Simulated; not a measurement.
An input:

Input:
```yaml
crystal:
  lattice:
    - [3.9510775524, 0.0, 0.0]
    - [-1.9755387762, 3.4217335327, 0.0]
    - [0.0, 0.0, 16.67496]
  atoms:
    - { symbol: Ge, position: [0.0, 0.0, 0.33225] }
    - { symbol: Ge, position: [0.0, 0.0, 0.66775] }
    - { symbol: Sb, position: [0.3333333333, 0.6666666667, 0.11266] }
    - { symbol: Sb, position: [0.6666666667, 0.3333333333, 0.88734] }
    - { symbol: Te, position: [0.0, 0.0, 0.0] }
    - { symbol: Se, position: [0.3333333333, 0.6666666667, 0.79011] }
    - { symbol: Se, position: [0.6666666667, 0.3333333333, 0.20989] }
    - { symbol: Se, position: [0.3333333333, 0.6666666667, 0.41104] }
    - { symbol: Se, position: [0.6666666667, 0.3333333333, 0.58896] }
kpoints:
  mp_grid: { grid: [7, 7, 2] }
basis: { xc_grid: 2 }
hamiltonian:
  xc: pbe
  dispersion: d3bj
  pseudopotentials: { paw: { folder: ./paw }, kind: paw }
scf:
  occupations: { method: gaussian, width: 0.05 }
relax:
  f_tol: 0.02
  max_steps: 150
  cell: {}
output: { eigenvalues: true }
```

**Question.** How many symmetry operations and irreducible k-points will the run report?

**Answer.** 12 operations, 16 of 98 k-points.

**Question.** With a cutoff of 420 eV, how many plane waves at Γ?

**Answer.** 4459.

It took roughly 5 core-minutes on shared server cores.

Space group P-3m1. The start of the workflow was typed in or built on a structure type; neither database checked (COD, Materials Project) lists it. Whether it is the stable phase at ambient conditions was not checked. The cell was relaxed with PBE+D3(BJ) under the symmetry of its start; its stability against distortions is not shown here. Scalar-relativistic: spin–orbit coupling is off unless named, which matters more the heavier the elements.

Potentials: the earlier of the program's two PAW sets.

The program is a plane-wave DFT code.
